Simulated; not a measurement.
Relaxed SbO₂ (space group C2/c):

```
SbO2
1.0
    5.97415    -2.41386     0.00000
    5.97415     2.41386     0.00000
   -1.41515     0.00000     5.14582
Sb O
4 8
Direct
  0.27698   0.72302   0.75000
  0.72302   0.27698   0.25000
  0.00000   0.50000   0.00000
  0.50000   0.00000   0.50000
  0.31908   0.49389   0.03168
  0.68092   0.50611   0.96832
  0.50611   0.68092   0.46832
  0.49389   0.31908   0.53168
  0.75340   0.87040   0.83429
  0.24660   0.12960   0.16571
  0.12960   0.24660   0.66571
  0.87040   0.75340   0.33429
```

A phonon eigenvector at Γ is frozen into this cell: atom i moves by Q times the vector below, so Q is the largest atomic displacement, in Å. The cell is held.

| atom | x | y | z |
|---|---|---|---|
| Sb1 | 0.000 | 0.145 | 0.000 |
| Sb2 | 0.000 | 0.145 | 0.000 |
| Sb3 | 0.130 | 0.028 | 0.031 |
| Sb4 | -0.130 | 0.028 | -0.031 |
| O5 | -0.290 | -0.746 | -0.599 |
| O6 | -0.290 | -0.746 | -0.599 |
| O7 | 0.290 | -0.746 | 0.599 |
| O8 | 0.290 | -0.746 | 0.599 |
| O9 | -0.379 | 0.086 | 0.064 |
| O10 | -0.379 | 0.086 | 0.064 |
| O11 | 0.379 | 0.086 | -0.064 |
| O12 | 0.379 | 0.086 | -0.064 |

Level of theory: LDA (plane waves to 420 eV, PAW, scalar-relativistic). k mesh 6×6×5 (Γ-centred), Fermi-Dirac smearing 0.05 eV. The energy includes the smearing's −TS. SbO2 was relaxed with its symmetry unable to fall. Spin-orbit coupling is left out, though Sb is heavy. This is one of several known forms of SbO2; the measured ambient cells at hand have space group No. 33. The zero of ΔE is the undisplaced structure.

| Q (Å) | ΔE (meV/cell) |
|---|---|
| -0.180 | 560 |
| -0.150 | 388 |
| -0.120 | 248 |
| -0.090 | 140 |
| -0.060 | withheld |
| -0.030 | 16 |
| 0.000 | 0 |
| 0.030 | 16 |
| 0.060 | withheld |
| 0.090 | 140 |
| 0.120 | 248 |
| 0.150 | 388 |
| 0.180 | 560 |

Question: Fit an even polynomial form (powers 2, 4) to the given rows and predict ΔE at Q = 0.060.

Answer: Least squares on the 11 given rows: ΔE = (17200)·Q² + (2379)·Q⁴, in meV/cell with Q in Å; root-mean-square residual 0.3 meV/cell. At 0.060 the fit gives 62 meV/cell; the calculation gives 62 meV/cell, the same to the digits shown. The quadratic term alone would give 62 meV/cell.

(For displaced atoms, the force is minus the slope of the energy, and its curvature is a force constant, which sets phonon frequencies.)
